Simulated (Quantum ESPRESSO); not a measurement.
## Electric field gradients in ZnCd3Se4

```
Cd3ZnSe4
1.0
    6.02226     0.00000     0.00000
    0.00000     6.02226     0.00000
    0.00000     0.00000     6.02226
Zn Cd Se
1 3 4
Direct
  0.00000   0.00000   0.00000
  0.00000   0.50000   0.50000
  0.50000   0.00000   0.50000
  0.50000   0.50000   0.00000
  0.76239   0.76239   0.23761
  0.76239   0.23761   0.76239
  0.23761   0.23761   0.23761
  0.23761   0.76239   0.76239
```
The cell comes from the Materials Project (a computed structure). It is ZnCd3Se4 in P-43m; whether this form has been observed was not checked. Stability against distortions was not tested.

Principal values are ordered |Vxx| ≤ |Vyy| ≤ |Vzz|, η = (Vxx − Vyy)/Vzz, and C_Q = eQVzz/h is given by its size. Cores are frozen. Cd, Se had no test against all-electron runs.

Quadrupole moments taken as inputs (sizes, barn, from the tables of PySCF and pymatgen): ⁶⁷Zn 0.15.

**Question.** What do the calculations give at each independent site (field gradients by the PAW reconstruction of the field gradient on a scalar-relativistic PBE ground state (a modified build of Quantum ESPRESSO, JTH datasets), 20 Ha, k-mesh 4×4×4 through Γ)?

**Answer.** 
```
site                   site symmetry  Vzz (10²¹ V/m²)   η_Q  ∣C_Q∣ (MHz)
---------------------  -------------  ---------------  ----  -----------
Zn (atom 1)                     -43m                0     –     0 (⁶⁷Zn)
Cd (atoms 2, 3, 4)              -42m             2.61  0.00            –
Se (atoms 5, 6, 7, 8)             3m             3.01  0.00            –
```
